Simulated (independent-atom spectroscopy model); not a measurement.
Model calculation of the angle-resolved photoelectron peak ratio of a uniform film on a substrate, with effective attenuation lengths from TPP-2M inelastic mean free paths (nominal band gaps) corrected for elastic scattering by the single-scattering albedo, Dirac-Hartree-Slater cross sections, magic-angle geometry in the dipole approximation. Angles are from the surface normal. Film CuO (5.63 g/cm³) on InP (4.81 g/cm³), photon energy 1486.7 eV, peaks Cu 2p3/2 (film) and In 3d5/2 (substrate).

Attenuation lengths: 0.985 nm for the film peak in the film, 1.66 nm for the substrate peak in the film and 1.98 nm in the substrate.

Q: The model is R = R∞·[1 − exp(−d/(L_f cos θ))]/exp(−d/(L_s cos θ)), with L_f and L_s the lengths of the film and substrate peaks in the film, and R∞ = 1.357 the ratio of the two bulk signals. How thick is the film?

```
emission angle (°)  film/substrate ratio
                 0                  13.1
                10                  13.5
                20                  15.2
                30                  18.8
                40                  26.6
                45                  34.2
                50                  47.4
                55                  72.9
```

A: d = 3.8 nm. At normal emission 1 − exp(−d/L_f) = 0.979 and exp(−d/L_s) = 0.102, which gives R ≈ 13.1.
